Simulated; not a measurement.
AcSb (space group Pm-3m, from a cell of NdSb)

The computed numbers are results of r²SCAN, scalar-relativistic (no spin polarisation) in a plane-wave PAW code at 600 eV, 8×8×10 k-mesh, Gaussian smearing of 0.05 eV; PAW files: the program's generated set soft_2.

```
Ac Sb
1.0
     4.10224    0.00000    0.00000
     0.00000    4.10224    0.00000
     0.00000    0.00000    4.10318
Ac Sb
1 1
Direct
  0.00000 0.00000 0.00000
  0.50000 0.50000 0.50000
```

This is a trial structure made by placing the elements on a prototype's sites, so it needn't be the stable form.

| Item | Value |
| --- | --- |
| Space group | Pm-3m (No. 221) |
| Volume | 34.52 Å³/atom |
| Band gap | zero (metallic) |
| Density of states at the Fermi level | 0.24 states/(eV·atom) |
| Bader charges | Ac 1.66; Sb -1.66 e |
| f electrons (orthogonalised atomic orbitals) | Ac 0.48 |
| Formation energy from the elements (0 K, uncorrected) | -1.19 eV/atom |
| Bulk modulus (Birch–Murnaghan) | 54 GPa |
| Pressure derivative B0′ | 3.8 |

Bader charges against formal ones: Ac +1.66 (+3), Sb −1.66 (−3). The cations give up 55 % of the formal charge; Bader charges stay under formal ones because the anions' density reaches into the cations' basins, the more so the higher the formal charge and the softer the anion.

Formal charges Ac³⁺, Sb³⁻ balance and leave closed shells on every ion, yet the run finds no gap: the anions' valence bands overlap the cations' empty bands by 0.3 eV on the mesh. Semilocal functionals make gaps too small, by up to about 1 eV in such compounds, so the real crystal may have a narrow gap or be a semimetal.

For elements this heavy, spin–orbit coupling would shift levels and gaps; it isn't included here.

Wall-clock times with 2 atoms in the input, where recorded: r2SCAN fixed-volume relaxation (5 runs), 33 to 44 s each; r2SCAN single point, 63 s. They ran on 2 threads (processor not recorded). The times give a sense of scale, and aren't a controlled comparison. The program was a development build.
